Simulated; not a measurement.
GaP (wurtzite, P6_3mc), plane-wave PAW PBE. The conduction-band minimum lies at Γ, with 1 equivalent valley. Second derivatives d²E/dk² of the lowest band at one valley (eV·Å²), along Cartesian directions:

```json
[
 {"direction": "[100]", "d²E/dk²": "60.79"},
 {"direction": "[010]", "d²E/dk²": "60.79"},
 {"direction": "[001]", "d²E/dk²": "6.639"},
 {"direction": "[110]", "d²E/dk²": "60.79"},
 {"direction": "[101]", "d²E/dk²": "33.76"},
 {"direction": "[011]", "d²E/dk²": "33.76"}
]
```

Q: Find the principal effective masses, the density-of-states mass and the conductivity mass.

A: Off-diagonal terms follow from H_xy = H[110] − (H_xx + H_yy)/2, and m*/mₑ = 7.620 eV·Å² over each eigenvalue: 0.13, 0.13, 1.1. One valley's DOS mass (m₁m₂m₃)^(1/3) = 0.26, conductivity mass 3/(Σ 1/mᵢ) = 0.18 mₑ.

Q: What effective density of states Nc follows at 300 K for parabolic valleys?

A: Nc = 2.509e19 × 1 × (0.26)^(3/2) ≈ 3.3e18 cm⁻³.

The first step of the workflow began from a Materials Project structure, measured or hypothetical; the Crystallography Open Database copy checked does not list it. It is not the phase usual at ambient conditions (space group No. 216). The cell was relaxed with PBE under the symmetry of its start; whether a distortion lowers the energy is not shown. Scalar-relativistic: spin–orbit coupling is off unless named, which matters more the heavier the elements.

Potentials: the later of the program's two PAW sets.
